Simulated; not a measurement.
CdSiN$_{2}$ in space group R-3m (No. 166; Cd on 3a, Si on 3b, N on 6c) at seven volumes, DFT-PBE with PAW potentials, shape and atoms relaxed at each. One row is withheld.

```csv
V (Å³/atom),P (GPa),gap on the k-mesh (eV)
9.319,23.15,1.80
9.626,14.05,1.52
9.933,?,?
10.241,0.01,0.99
10.548,-5.34,0.74
10.855,-9.78,0.50
11.162,-13.43,0.26
```

Q: Fit the shown pressures and predict the withheld one.

A: P = (3/2)B₀(x^(7/2) − x^(5/2))[1 + (3/4)(B′ − 4)(x − 1)] with x = (V₀/V)^(2/3). Least squares on the six rows gives V₀ = 10.241 Å³/atom, B₀ = 194 GPa, B′ = 5.01. At V = 9.933, x = 1.0206 and P = 6.40 GPa. The run itself gave 6.41 GPa.

Q: Do the same for the gap.

A: A parabola in y = ln(V/V₀) gives E_g = 0.99 + (-8.5)y + (1)y² eV; at y = -0.0305 that is 1.25 eV. The run gave 1.25 eV.

The start of the workflow was typed in or built on a structure type; neither database checked (COD, Materials Project) lists it. Its standing as an ambient phase is unchecked. The PBE relaxation kept the symmetry of its start; whether a distortion lowers the energy is not shown. Scalar-relativistic: spin–orbit coupling is off unless named, which matters more the heavier the elements.

Potentials: the earlier of the program's two PAW sets.
